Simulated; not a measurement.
With PBE+D3(BJ) (plane waves, PAW), MoSe2 in the trigonal phase (R3m; Mo on 3a, Se on 3a, Se on 3a) relaxes to a = 3.283 Å, c = 18.991 Å. Mo has 6 nearest neighbours from 2.53 Å (trigonal prismatic); Se on 3a has 3 nearest neighbours from 2.53 Å (trigonal pyramidal); Se on 3a has 3 nearest neighbours from 2.53 Å (trigonal pyramidal). Against the elements it lies at -0.68 eV/atom, with no fitted shifts.

It is gapped at this level: 0.74 eV (indirect). The screened hybrid HSE06 puts the gap at 1.22 eV. Gap from PBE+D3(BJ) with spin–orbit coupling: 0.72 eV. Electrons at the band edge weigh 0.47, 0.54, 0.72 mₑ (principal values). The hole mass is 0.73, 0.73, 1.6 mₑ (principal values).

An equation-of-state fit gives a bulk modulus of 44.8 GPa. The relaxed-ion elastic constants in GPa are C11 = 186, C12 = 42.8, C13 = 17.9, C14 = 5.9, C33 = 57.8, C44 = 23.0. The elastic constants imply a Debye temperature near 290 K. Perturbation theory gives ε∞ = 17.3 (xx = yy), 9.19 (zz). Letting the ions move raises it to ε0 = 17.9 (xx = yy), 9.36 (zz). Born charges are Mo -1.57, Se +0.75 to +0.82 e. Without the LO–TO term the highest mode at Γ lies at 346 cm⁻¹. Bader charges are Mo +0.96, Se -0.48 e.

The workflow started from a Materials Project entry (that database holds measured and hypothetical structures alike); the Crystallography Open Database copy checked does not list it. It is not the phase usual at ambient conditions (space group No. 194). The PBE+D3(BJ) relaxation kept the symmetry of its start; whether a distortion lowers the energy is not shown. The run is not spin-polarised. The references are the lowest solids computed at this level, not always the standard phases. Scalar-relativistic: spin–orbit coupling is off unless named, which matters more the heavier the elements.

Potentials: the later of the program's two PAW sets.
